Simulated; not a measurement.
Several inputs for BaTiO3 with Mg replacing Ba

Cell: a supercell of BaTiO3 (cubic perovskite type, Pm-3m) built from a refined structure from the COD, with all atoms left at the host's positions.

Space group Im-3m (No. 229); a = 8.0120 Å.

| site | Wyckoff | site symmetry | x | y | z |
| --- | --- | --- | --- | --- | --- |
| Mg | 2a | m-3m | 0.5000 | 0.5000 | 0.5000 |
| Ba | 6b | 4/mm.m | 0.5000 | 0.5000 | 0.0000 |
| Ti | 8c | .-3m | 0.2500 | 0.2500 | 0.2500 |
| O | 24h | m.m2 | 0.5000 | 0.2500 | 0.2500 |

One atom of each set is listed; the run and its k-mesh use a cell of 20 atoms with edges of 6.94, 6.94, 6.94 Å.

Reference run. Computed with an electronic-structure code: DFT, PBE, plane waves and PAW, scalar-relativistic, 420 eV cutoff, Γ-centred 3×3×3 k-points, Fermi–Dirac smearing 0.01 eV.

It gives V_zz (10²¹ V/m²) O 2.07 (η 0.94), Ba -1.64 (η 0.00), Ti 0.24 (η 0.00), among others. Each of these runs changes the input as listed (caps on SCF iterations aside):

A. kpoints.mp_grid.grid: [3, 3, 3] → [2, 2, 2]
B. scf.initial_density.chi_scale: not typed → 0.3

(1) How does each run end, and how far do the gradients move?

Results:

(1) 

| run | O V_zz (η) | Ba V_zz (η) | Ti V_zz (η) | largest change of a gradient tensor, all atoms | note |
| --- | --- | --- | --- | --- | --- |
| A | 2.01 (0.98) | -1.63 (0.00) | 0.24 (0.00) | 0.07 | converged; mesh coarser than the reference's |
| B | 2.07 (0.94) | -1.64 (0.00) | 0.24 (0.00) | 0.00 | converged |

Run A moves them most, on O (V_zz from 2.07 to 2.01).

On the reference run: The defect repeats with the cell of 20 atoms, so it feels its images: sites between two images don't show the values beside a lone defect, and zeros or small values of η there can come from the images' arrangement. O carries a gradient in the pure host already, so the values there aren't the defect's effect alone. This high-symmetry form of BaTiO3 is unstable when cold, to polar off-centring of Ti. The symmetry of the cell holds that distortion back, wholly or in part, and it would change the field gradients, the more the larger the distortion. Without spin–orbit coupling (the program notes it for Ba) the gradients can shift by some per cent, and by up to a factor of two, as the program warns. The neighbours have not yet relaxed around the defect (largest force 0.37 eV/Å), so a real crystal will differ.

Run times: 3 timed runs behind this (inputs of 20 atoms) took 10 to 27 s of wall time each, on one thread of Arm Neoverse V2. Launch command: `dft run input.yaml --threads 1 --pin off --max-ram 3072MiB --backend cpu --events-out ev --progress --plain --runs-dir out`. The machines were shared, so the times are rough. The program was a development build.
